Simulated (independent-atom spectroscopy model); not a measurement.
BaSrEuBiO₆: calculated X-ray and electron spectroscopy data

Density 6.839 g/cm³ (from a DFT-relaxed cell); formula mass 682 g/mol; mass fractions Ba 20.1 %, Sr 12.8 %, Eu 22.3 %, Bi 30.6 %, O 14.1 %.

**Electron-excited X-ray lines.** Calculated thin-foil intensities (RBEB ionisation, xraylib yields and rates) for an ideal detector. Only a fixed set of main lines is modelled (Kα, Kβ; from Sc Lℓ, Lη, Lα, Lβ1-4,6,15, Lγ1-3; from Gd Mα and Mβ, which are rough), and Siegbahn partners within 80 eV are merged at their weighted mean. Lines under 0.5 % are left out.

Conditions: 120 keV beam, spectrum up to 20 keV.

Peaks as energy (keV) (assignment, relative intensity): 0.525 (O Kα1,2, 100.0), 1.582 (Sr Lℓ, 1.3), 1.806 (Sr Lα1,2, 33.1), 1.872 (Sr Lβ1, 14.2), 1.943 (Sr Lβ3,4, 2.0), 2.422 (Bi Mα1,2, 51.3), 2.525 (Bi Mβ, 26.1), 3.954 (Ba Lℓ, 1.1), 4.465 (Ba Lα1,2, 27.9), 4.827 (Ba Lβ1, 12.4), 4.897 (Ba Lβ3,4, 4.9), 5.157 (Ba Lβ2,15, 4.4), 5.177 (Eu Lℓ, 1.2), 5.531 (Ba Lγ1, 2.0), 5.804 (Ba Lγ2,3, 1.1), 5.843 (Eu Lα1,2, 28.3), 6.438 (Eu Lβ4, 1.9), 6.457 (Eu Lβ1, 12.5), 6.571 (Eu Lβ3, 2.7), 6.844 (Eu Lβ2,15, 4.7), 7.484 (Eu Lγ1, 2.2), 7.784 (Eu Lγ2,3, 1.1), 9.419 (Bi Lℓ, 1.5), 10.731 (Bi Lα2, 2.8), 10.839 (Bi Lα1, 24.5), 12.691 (Bi Lβ4, 1.2), 12.976 (Bi Lβ2,15, 5.3), 13.024 (Bi Lβ1, 9.2), 13.211 (Bi Lβ3, 1.3), 14.142 (Sr Kα1,2, 16.7), 15.248 (Bi Lγ1, 1.9), 15.832 (Sr Kβ1,3, 2.6).

**Photoelectron survey.** Peak areas are calculated for a homogeneous solid (computed cross sections, dipole angular factors, TPP-2M paths, tabulated binding energies of the elements, no chemical shifts). The TPP-2M gap parameter is set to 0, which shortens the paths if the solid is an insulator. Listed are full shells bound by more than 14 eV, with kinetic energy above 150 eV and area above 1 % of the strongest (a doublet is listed only if both partners pass the cuts on binding and kinetic energy, and then whole if its stronger partner passes 1 %); Auger lines and the 2s levels of N, O and F are left out, and shallow levels are bands in real solids.

Conditions: photon energy 1253.6 eV, 60° between source and analyser.

Peaks as binding energy (eV) (assignment, relative intensity): 14.8 (Ba 5p3/2, 2.8), 17.0 (Ba 5p1/2, 1.4), 20.1 (Sr 4p3/2, 3.7), 21.6 (Sr 4p1/2, 1.9), 22.0 (Eu 5p, 5.2), 23.8 (Bi 5d5/2, 11.6), 26.9 (Bi 5d3/2, 8.0), 30.3 (Ba 5s, 1.5), 32.0 (Eu 5s, 1.8), 38.9 (Sr 4s, 2.0), 89.9 (Ba 4d5/2, 24.7), 92.6 (Ba 4d3/2, 17.1), 92.6 (Bi 5p3/2, 8.8), 119.0 (Bi 5p1/2, 3.2), 127.7 (Eu 4d5/2, 38.2), 133.0 (Eu 4d3/2, 26.2), 134.2 (Sr 3d5/2, 23.2), 136.0 (Sr 3d3/2, 15.9), 157.0 (Bi 4f7/2, 100.0), 159.3 (Bi 5s, 3.4), 162.3 (Bi 4f5/2, 77.9), 178.6 (Ba 4p3/2, 16.7), 192.0 (Ba 4p1/2, 7.9), 253.5 (Ba 4s, 6.6), 257.0 (Eu 4p3/2, 21.1), 270.0 (Sr 3p3/2, 26.5), 280.3 (Sr 3p1/2, 13.4), 284.0 (Eu 4p1/2, 9.4), 358.7 (Sr 3s, 10.3), 360.0 (Eu 4s, 7.8), 440.1 (Bi 4d5/2, 62.5), 464.0 (Bi 4d3/2, 40.3), 532.0 (O 1s, 96.2), 678.8 (Bi 4p3/2, 23.1), 780.5 (Ba 3d5/2, 96.2), 795.7 (Ba 3d3/2, 64.5), 805.2 (Bi 4p1/2, 5.6), 939.0 (Bi 4s, 4.8).
